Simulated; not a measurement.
Data:

LaAlO$_{3}$:
Space group Pm-3m (No. 221); a = 3.772 Å, b = 3.772 Å, c = 3.772 Å, α = 90.00°, β = 90.00°, γ = 90.00°

| atom | site | symmetry | x | y | z |
|---|---|---|---|---|---|
| La | 1b | m-3m | 0.5000 | 0.5000 | 0.5000 |
| Al | 1a | m-3m | 0.0000 | 0.0000 | 0.0000 |
| O | 3d | 4/mm.m | 0.0000 | 0.0000 | 0.5000 |

This is the PBEsol-relaxed structure.

Problem. All from plane-wave PAW PBEsol, unless another level is named. Give the HSE06 gap on the PBEsol cell.

Solution. 4.89 eV.

Problem. Give the electron effective mass, band 1 of 2 at the edge.

Solution. 0.65 along [100], 0.59 along [110], 0.53 along [111] (mₑ).

Problem. Give the conduction-band minimum.

Solution. at Γ.

Problem. And the weight of the valence-edge state by species (Voronoi cells)?

Solution. O 94 %, La 5 %.

Problem. Predict the weight of the conduction-edge state by species (Voronoi cells).

Solution. La 55 %, O 44 %.

This is a known high-temperature phase of the composition, computed here at zero pressure and temperature. The cell was relaxed with PBEsol under the symmetry of its start. At this level the phase is dynamically unstable (imaginary phonons). Scalar-relativistic: spin–orbit coupling is off unless named, which matters more the heavier the elements.

Potentials: the earlier of the program's two PAW sets. The files were generated under PBE; for other functionals the program regenerates the frozen cores, and for LDA and PBEsol the local potential too.
